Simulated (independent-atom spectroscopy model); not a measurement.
**Na₂Ga₂GeS₆: calculated X-ray and electron spectroscopy data**

Density 2.789 g/cm³ (from a DFT-relaxed cell); formula mass 450 g/mol; mass fractions Na 10.2 %, Ga 31.0 %, Ge 16.1 %, S 42.7 %.

**X-ray optical constants.** With n = 1 − δ + iβ, δ and β are computed by summing Henke factors over the formula unit; they are rough near edges. The attenuation length counts photoabsorption alone, and no critical angle is given where β exceeds 0.3 δ.

```tsv
hν (eV)	δ	β	attenuation length (μm)	critical angle (°)
71.3	1.969e-02	2.132e-02	0.0649	–
76	1.820e-02	1.954e-02	0.0664	–
524.9	1.662e-03	5.200e-04	0.361	–
3830	3.743e-05	3.966e-06	6.50	0.496
5414.7	1.872e-05	1.089e-06	16.7	0.351
6930.3	1.135e-05	4.271e-07	33.3	0.273
8047.8	8.359e-06	2.410e-07	50.9	0.234
9251.7	6.264e-06	1.407e-07	75.8	0.203
12500	3.470e-06	1.737e-07	45.4	0.151
```

The total electron density is 0.790 per Å³.

**Photon attenuation.** Computed as the mass-weighted sum of elemental attenuation coefficients from the Elam tables.

```
hν (keV)  μ/ρ (cm²/g)  half-value layer (mm)  photo (%)  coherent (%)  incoherent (%)
    3.08        985.0                0.00252       99.7           0.3             0.0
      15        48.28                 0.0515       98.4           1.4             0.2
      20        22.04                  0.113       97.4           2.0             0.6
      30        7.175                  0.346       94.7           3.5             1.9
    36.4        4.195                  0.592       92.4           4.4             3.3
      40        3.235                  0.768       90.9           4.8             4.3
      50        1.768                   1.41       86.0           6.1             7.9
     100       0.3528                   7.04       53.3           9.1            37.5
     144       0.2017                   12.3       30.7           8.2            61.1
     356       0.1004                   24.8        4.2           2.9            92.9
```

**Core-loss edges.** Simulated for a thin specimen: atoms × partial cross section (first Born approximation, Dirac-Hartree-Slater continuum), single scattering, no white lines or giant resonances. Listed are K, p, d and f edges from 35 to 3200 eV; where a pair is split by more than 0.35 of the window only the lower edge is given, and overlap of windows is ignored.

Conditions: 100 keV beam, collection semi-angle 50 mrad, window 50 eV.

```csv
edge (eV),assignment,relative intensity,cross section (b)
100,"Ga M2,3",11.1,16200
121,"Ge M2,3",4.4,12800
162,"S L2,3",100.0,48600
1071,Na K,0.23,335
1116,Ga L3,0.43,621
1217,Ge L3,0.17,501
2472,S K,0.082,39.7
```

**Photoelectron survey.** Simulated survey. Each area is atoms × Dirac-Hartree-Slater cross section × dipole angular factor (unpolarised light) × TPP-2M mean free path, with flat transmission and tabulated elemental binding energies, so there are no chemical shifts. The TPP-2M gap parameter is set to 0, which shortens the paths if the solid is an insulator. At this photon energy non-dipole terms are ignored and TPP-2M is extrapolated. Listed are full shells bound by more than 14 eV, with kinetic energy above 150 eV and area above 1 % of the strongest (a doublet is listed only if both partners pass the cuts on binding and kinetic energy, and then whole if its stronger partner passes 1 %); Auger lines and the 2s levels of N, O and F are left out, and shallow levels are bands in real solids.

Conditions: photon energy 2984.3 eV, 90° between source and analyser.

```
binding energy (eV)  assignment  relative intensity
               18.7       Ga 3d                 1.8
               63.5       Na 2s                 1.9
              100.0    Ga 3p3/2                 8.4
              103.5    Ga 3p1/2                 4.4
              120.8    Ge 3p3/2                 4.9
              124.9    Ge 3p1/2                 2.6
              159.5       Ga 3s                 7.6
              162.5     S 2p3/2                 7.1
              163.6     S 2p1/2                 3.7
              180.1       Ge 3s                 4.2
              230.9        S 2s                22.1
             1070.8       Na 1s                25.8
             1116.4    Ga 2p3/2                52.6
             1143.2    Ga 2p1/2                27.4
             1217.0    Ge 2p3/2                28.9
             1248.1    Ge 2p1/2                15.1
             1299.0       Ga 2s                31.5
             1414.6       Ge 2s                16.0
             2472.0        S 1s               100.0
```
